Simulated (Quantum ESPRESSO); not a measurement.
## Electric field gradients in KLaF₄ (changed cell)

```xyz
6
Lattice="4.1142 0.0000 0.0000 0.0000 4.1142 0.0000 0.0000 0.0000 6.0305" Properties=species:S:1:pos:R:3 pbc="T T T"
K      0.0000     0.0000     0.0000
La     2.0571     2.0571     3.0152
F      2.0571     0.0000     4.3401
F      2.0571     0.0000     1.6904
F      0.0000     2.0571     4.3401
F      0.0000     2.0571     1.6904
```
The cell was made here from a computed Materials Project entry: strained by -2 % along the unique axis and by +1 % across it, atoms relaxed (PBE without dispersion, pw.x of a modified build of Quantum ESPRESSO, symmetry kept). The parent is KLaF4 in P4/mmm; whether this form has been observed was not checked. Stability against distortions was not tested. The run has no spin polarisation.

Computed: field gradients by PBE PAW (JTH datasets; density from pw.x of Quantum ESPRESSO, gradients reconstructed from it by a script), 30 Ha, k-mesh 6×6×4 through Γ.

| site | site symmetry | Vzz (a.u.) | η_Q | ∣C_Q∣ (MHz) |
|---|---|---|---|---|
| K (atom 1) | 4/mmm | -0.146 | 0.00 | 2.01 (³⁹K) |
| La (atom 2) | 4/mmm | 0.820 | 0.00 | 38.5 (¹³⁹La) |
| F (atoms 3, 4, 5, 6) | 2mm | 0.248 | 0.66 | – |

Quadrupole moments taken as inputs (sizes, barn, from the tables of PySCF and pymatgen): ³⁹K 0.0585, ¹³⁹La 0.2.

Convention: |Vzz| is the largest principal value, η_Q = (Vxx − Vyy)/Vzz, |C_Q| = |eQVzz/h|. Cores are frozen. Against all-electron runs on small test molecules, this scheme's |Vzz| missed by +10 % on K, −6 to +4 % (−29 % in KF) on F. La had no test against all-electron runs. Spin–orbit coupling is left out, a limit on La.
